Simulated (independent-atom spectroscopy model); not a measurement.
Calculated: angle-resolved photoelectron peak ratio of a uniform film on a substrate, with effective attenuation lengths from TPP-2M inelastic mean free paths (nominal band gaps) corrected for elastic scattering by the single-scattering albedo, Dirac-Hartree-Slater cross sections, magic-angle geometry in the dipole approximation. Angles are from the surface normal. Film CuO (6.14 g/cm³) on Al₂O₃ (3.95 g/cm³), photon energy 1486.7 eV, peaks Cu 2p3/2 (film) and Al 2s (substrate).

Attenuation lengths: 0.945 nm for the film peak in the film, 2.02 nm for the substrate peak in the film and 2.81 nm in the substrate.

Q: The model is R = R∞·[1 − exp(−d/(L_f cos θ))]/exp(−d/(L_s cos θ)), with L_f and L_s the lengths of the film and substrate peaks in the film, and R∞ = 7.379 the ratio of the two bulk signals. How thick is the film?

| emission angle (°) | film/substrate ratio |
| --- | --- |
| 0 | 6.99 |
| 10 | 7.11 |
| 20 | 7.46 |
| 30 | 8.14 |
| 40 | 9.28 |
| 45 | 10.1 |
| 50 | 11.3 |
| 55 | 12.8 |

A: d = 0.89 nm. At normal emission 1 − exp(−d/L_f) = 0.610 and exp(−d/L_s) = 0.644, which gives R ≈ 6.99.
